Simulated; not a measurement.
Si2Mo: Electric field gradients

The cell is a structure deposited in the COD, ions relaxed with PBE at fixed cell.

```yaml
crystal:
  lattice:
    - [-1.60000, 1.60000, 3.93050]
    - [1.60000, -1.60000, 3.93050]
    - [1.60000, 1.60000, -3.93050]
  atoms:
    - { symbol: Si, position: [0.33493, 0.33493, 0.00000] }
    - { symbol: Si, position: [0.66507, 0.66507, 0.00000] }
    - { symbol: Mo, position: [0.00000, 0.00000, 0.00000] }
```

Atom numbers follow the list; atoms alike are taken as one site, whose name carries the number of the first.

Method: Kohn–Sham DFT, PBEsol, plane waves and PAW, scalar-relativistic, 420 eV cutoff, Γ-centred 20×20×20 k-points, Fermi–Dirac smearing 0.05 eV.

Conventions: |V_zz| ≥ |V_yy| ≥ |V_xx|, η = (V_xx − V_yy)/V_zz, C_Q = eQV_zz/h. ν_Q = 3|C_Q|/[2I(2I − 1)].

⁹⁵Mo: I = 5/2, Q = -22.00 mb. Nuclear quadrupole moments: year-2017 set (Pyykkö).

(1) Give the quadrupolar parameters of the distinct sites.

Results:

(1) 

```tsv
site	atoms (order as listed)	first shell	C_Q (MHz)	η	ν_Q (MHz)
Mo	3	10 Si at 2.61–2.63 Å	3.15	0.00	0.473
```

An axis of threefold or higher order runs through Mo, so V_zz lies along it and η is zero.

Si has no stable isotope with a ground-state quadrupole moment in the table, so these sites are left out.

With no gap above 0.1 eV, as in a metal, the gradients can converge slowly in k. Without spin–orbit coupling (the program notes it for Mo) the gradients can shift by some per cent, and by up to a factor of two, as the program warns.

Run time: the run behind this (3 atoms in its input) took 25 s on one thread of Arm Neoverse V1, with a peak memory of 0.59 GiB. Command: `dft run input.yaml --threads 1 --pin off --max-ram 3072MiB --backend cpu --events-out ev --progress --plain --runs-dir out`. The host was shared, so the time is rough. The program was a development build.
